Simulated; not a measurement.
GePd2:
Space group P-62m (No. 189); a = b = 6.7923 Å, c = 3.4719 Å, α = β = 90.00°, γ = 120.00°

```json
[
 {"atom": "Ge", "site": "2c", "symmetry": "-6..", "x": "0.3333", "y": "0.6667", "z": "0.0000"},
 {"atom": "Ge", "site": "1b", "symmetry": "-62m", "x": "0.0000", "y": "0.0000", "z": "0.5000"},
 {"atom": "Pd", "site": "3g", "symmetry": "m2m", "x": "0.3911", "y": "0.3911", "z": "0.5000"},
 {"atom": "Pd", "site": "3f", "symmetry": "m2m", "x": "0.0000", "y": "0.2697", "z": "0.0000"}
]
```

Relaxed with PBE.

Problem. Which orbitals make up the states near the Fermi level in PBE (plane waves, PAW)?

Solution. Within 0.5 eV of the Fermi level: Pd 4d 45 %, Ge 4p 40 %, Ge 4s 7 %, outside the projected shells 7 %. Projections are on Löwdin-orthogonalised atomic valence shells; empty p or d shells of many metals are not among them.

Problem. Tabulate the density of states.

Solution. States/eV per cell of 9 atoms, in 0.25 eV bins, energy from the Fermi level.

```tsv
E (eV)	total	Pd 4d	Ge 4p	Ge 4s
-7.85	0.00	0.00	0.00	0.00
-7.60	0.00	0.00	0.00	0.00
-7.35	0.00	0.00	0.00	0.00
-7.10	0.00	0.00	0.00	0.00
-6.85	0.00	0.00	0.00	0.00
-6.60	0.00	0.00	0.00	0.00
-6.35	0.11	0.05	0.06	0.00
-6.10	2.71	1.13	1.40	0.02
-5.85	5.88	2.69	2.82	0.04
-5.60	7.06	3.52	3.17	0.04
-5.35	6.49	3.65	2.56	0.03
-5.10	3.03	1.96	0.98	0.01
-4.85	10.30	7.47	2.60	0.04
-4.60	13.83	10.83	2.78	0.05
-4.35	12.98	9.98	2.78	0.05
-4.10	15.05	13.24	1.54	0.08
-3.85	15.60	14.02	1.17	0.14
-3.60	15.36	13.65	1.25	0.15
-3.35	16.56	14.78	1.29	0.14
-3.10	13.01	11.74	0.97	0.08
-2.85	13.14	11.75	1.07	0.09
-2.60	9.67	8.96	0.51	0.08
-2.35	11.67	11.10	0.39	0.06
-2.10	18.98	18.13	0.58	0.10
-1.85	27.51	26.36	0.63	0.23
-1.60	10.96	10.22	0.45	0.15
-1.35	12.00	10.83	0.78	0.19
-1.10	7.44	5.47	1.35	0.31
-0.85	4.86	2.99	1.34	0.24
-0.60	4.14	2.25	1.34	0.26
-0.35	3.62	1.75	1.33	0.24
-0.10	2.30	1.02	0.93	0.16
0.15	1.82	0.75	0.80	0.13
0.40	1.43	0.58	0.64	0.11
0.65	1.58	0.63	0.72	0.12
0.90	2.57	1.01	1.17	0.21
1.15	4.27	1.64	1.98	0.37
1.40	3.86	1.29	1.96	0.29
1.65	4.61	1.46	2.36	0.38
1.90	3.44	0.99	1.85	0.26
2.15	2.87	0.76	1.59	0.19
2.40	2.66	0.66	1.52	0.13
2.65	4.32	1.01	2.56	0.11
2.90	3.97	0.89	2.42	0.08
3.15	3.34	0.71	2.10	0.05
3.40	2.31	0.44	1.39	0.04
3.65	1.69	0.28	0.98	0.03
3.90	2.78	0.33	1.09	0.04
4.15	2.20	0.19	0.69	0.03
4.40	1.65	0.11	0.40	0.02
4.65	2.41	0.13	0.43	0.03
```

The first step of the workflow began from a Materials Project structure, measured or hypothetical; the Crystallography Open Database copy checked does not list it. Whether it is the stable phase at ambient conditions was not checked. The cell was relaxed with PBE under the symmetry of its start; whether a distortion lowers the energy is not shown. The run is not spin-polarised. Scalar-relativistic: spin–orbit coupling is off unless named, which matters more the heavier the elements.

Potentials: the earlier of the program's two PAW sets.
